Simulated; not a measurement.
**Strain response of GaReSi**

The calculation used DFT PBEsol, scalar-relativistic, plane waves, PAW. (420 eV cutoff, 12×12×6 k-mesh, Gaussian smearing of 0.01 eV, no spin polarisation)

The relaxed crystal:

```yaml
crystal:
  lattice:
    - [3.17971, 0.00000, 0.00000]
    - [0.00000, 3.17971, 0.00000]
    - [0.00000, 0.00000, 8.02835]
  atoms:
    - { symbol: Ga, position: [0.50000, 0.00000, 0.91455] }
    - { symbol: Ga, position: [0.00000, 0.50000, 0.08545] }
    - { symbol: Si, position: [0.00000, 0.50000, 0.41515] }
    - { symbol: Si, position: [0.50000, 0.00000, 0.58485] }
    - { symbol: Re, position: [0.00000, 0.50000, 0.73035] }
    - { symbol: Re, position: [0.50000, 0.00000, 0.26965] }
```

Deformation: uniaxial strain along a, with the lengths of b and c and the atoms relaxed and the angles held, all within the symmetry that the strain leaves. Energies are extrapolated to zero smearing. Stress is positive in compression, on the Cartesian axes of the cell above. Gaps are Kohn–Sham gaps over the whole zone.

Spin-orbit coupling is left out, which matters for the bands and energies of heavy elements.

```csv
strain (%),ΔE (meV/atom),a (Å),b (Å),c (Å),σxx (GPa),σyy (GPa),σzz (GPa),gap (eV)
-6.0,57.8,2.989,3.241,8.136,22.93,0.00,0.00,metal
-4.0,25.0,3.053,3.218,8.099,14.91,-0.01,0.00,metal
-2.0,?,3.116,?,?,?,?,?,?
+0.0,0.0,3.180,3.180,8.028,0.00,0.00,-0.04,0.12
+2.0,5.7,3.243,3.163,7.996,-6.65,0.00,0.01,0.03
+4.0,?,3.307,?,?,?,?,?,?
+6.0,47.0,3.370,3.128,7.940,-17.83,0.00,0.00,metal
```

(1) Fill in the row at -2.0 %.

(2) Fill in the row at +4.0 %.

## Answers

(1) ΔE 6.1 meV/atom; b 3.198 Å; c 8.062 Å; σxx 7.24 GPa; σyy 0.01 GPa; σzz 0.00 GPa; gap metal.

(2) ΔE 21.8 meV/atom; b 3.145 Å; c 7.968 Å; σxx -12.58 GPa; σyy 0.00 GPa; σzz 0.01 GPa; gap metal.

Cost: 7 runs of about 15 core-minutes in all, on Intel Xeon Platinum 8488C (Sapphire Rapids) (shared hosts).